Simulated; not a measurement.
A generated cell, not matched to a known phase here, of Li2CdO2: P-3m1 (No. 164), hP5; a = 3.2777 Å, b = 3.2777 Å, c = 5.4100 Å, α = 90.00°, β = 90.00°, γ = 120.00°; Cd 1a (0.000, 0.000, 0.000); Li 2d (0.667, 0.333, 0.371); O 2d (0.333, 0.667, 0.262). All values below come from PBEsol (plane waves to 420 eV, PAW, scalar-relativistic). Element references, the lowest calculated here: Li (Fm-3m, not the ambient form), Cd (P6₃/mmc), O (C2/m, ferromagnetic, forced by one molecule a cell; α-O2 is antiferromagnetic); gases are represented by their molecular solids.

Question: What formation energy of this P-3m1 form of Li2CdO2 from the elements does PBEsol give?

Answer: -1.55 eV/atom.

A lower structure of this composition may exist, and whether it forms at all is not checked here.

Static energies, no anion corrections, no zero-point energy. Values are rounded to 0.01 eV/atom. Not shown to be the ambient phase of their composition (a lower form may be missing, and a cell relaxed within its start's symmetry can be a saddle point): Li2CdO2 (P-3m1). The compounds carry no spin polarisation.
